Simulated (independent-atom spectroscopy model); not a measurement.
Simulated: angle-resolved photoelectron peak ratio of a uniform film on a substrate, with effective attenuation lengths from TPP-2M inelastic mean free paths (nominal band gaps) corrected for elastic scattering by the single-scattering albedo, Dirac-Hartree-Slater cross sections, magic-angle geometry in the dipole approximation. Angles are from the surface normal. Film PbS (7.07 g/cm³) on InP (4.81 g/cm³), photon energy 9251.7 eV, peaks Pb 3p3/2 (film) and In 2p3/2 (substrate).

Attenuation lengths: 8.38 nm for the film peak in the film, 7.57 nm for the substrate peak in the film and 8.48 nm in the substrate.

Task: The model is R = R∞·[1 − exp(−d/(L_f cos θ))]/exp(−d/(L_s cos θ)), with L_f and L_s the lengths of the film and substrate peaks in the film, and R∞ = 0.9838 the ratio of the two bulk signals. How thick is the film?

```
emission angle (°)  film/substrate ratio
                 0                  2.00
                10                  2.06
                20                  2.23
                30                  2.59
                40                  3.27
                45                  3.84
                50                  4.71
                55                  6.09
```

Result: d = 8.7 nm. At normal emission 1 − exp(−d/L_f) = 0.646 and exp(−d/L_s) = 0.317, which gives R ≈ 2.00.
